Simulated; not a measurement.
hypothetical GaN (CsCl type)

```yaml
crystal:
  lattice:
    - [2.70307, 0.00000, 0.00000]
    - [0.00000, 2.70307, 0.00000]
    - [0.00000, 0.00000, 2.70307]
  atoms:
    - { symbol: Ga, position: [0.00000, 0.00000, 0.00000] }
    - { symbol: N, position: [0.50000, 0.50000, 0.50000] }
```

This relaxed cell (volume V₀) is scaled evenly in all directions, its shape held. Symmetry pins the atoms to their sites.

These are PBEsol (plane waves to 420 eV, PAW, scalar-relativistic) values and carry that method's errors. k mesh 17×17×17 (Γ-centred), Fermi-Dirac smearing 0.05 eV. Stress and pressure are positive under compression. GaN was placed on the CsCl prototype; in this space group it isn't among the measured cells at hand, so it is a hypothetical phase, unless it forms under other conditions; the measured ambient cells at hand have space group No. 186 or 216. GaN was relaxed with its symmetry unable to fall.

At one point of the scan the stress tensor (GPa) is:

```
    5.9      0.0      0.0
    0.0      5.9      0.0
    0.0      0.0      5.9
```

Question: Which point is it?
(A) V/V₀ = 0.936
(B) V/V₀ = 0.840
(C) V/V₀ = 0.872
(D) V/V₀ = 0.968

Answer: D, V/V₀ = 0.968

(A scan under strain: stresses follow from slopes of the energy per volume, elastic moduli from its curvatures.)
